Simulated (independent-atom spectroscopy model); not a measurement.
**Neutron scattering length density of HoAs**

Material: HoAs, density 8.298 g/cm³ (from a cell in the Crystallography Open Database). Calculated from tabulated bound coherent scattering lengths (real part) and cross sections, with absorption scaled as 1/v; nuclear scattering only. The tabulated length and coherent cross section of Ho come from different measurements.

Input settings:

```yaml
task: "neutron"
elements: ["Ho", "As"]
counts: [1, 1]
density: 8.298   # g/cm^3
wavelength: 1.798   # A
hydrogen: "none present"
```

Wavelength 1.798 Å.

| Item | Value |
| --- | --- |
| Scattering length density | 3.13 × 10⁻⁶ Å⁻² |
| Critical q | 0.0125 Å⁻¹ |
| Absorption coefficient | 1.44 cm⁻¹ |
| Incoherent coefficient | 0.00875 cm⁻¹ |
| N × coherent cross section (no crystal structure) | 0.281 cm⁻¹ |
| 1/e length, absorption and incoherent | 6.89 mm |
| X-ray scattering length density at Cu Kα (rₑNΣf₁, Henke) | 48.9 × 10⁻⁶ Å⁻² |
